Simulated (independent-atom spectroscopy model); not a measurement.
**Ion backscattering of K₂NaMoBr₆**

Material: K₂NaMoBr₆, density 3.389 g/cm³ (from a DFT-relaxed cell). Calculated for a thin film: kinematic factor at the mean atomic weight, Rutherford cross section in the laboratory frame with L'Ecuyer screening, area = atoms × cross section. Energy loss, isotope splitting and nuclear resonances are left out, resolution is ideal, and atoms about as light as the ion give no peak.

Conditions: 0.1 MeV ¹H ions, scattering angle 160°.

```
energy (keV)  assignment  relative intensity  kinematic factor  cross section (b/sr)
        84.4          Na                 1.7            0.8436                  16.4
        90.5           K                10.1            0.9049                  48.4
        95.2          Br               100.0            0.9523                   159
        96.0          Mo                23.6            0.9601                   225
```
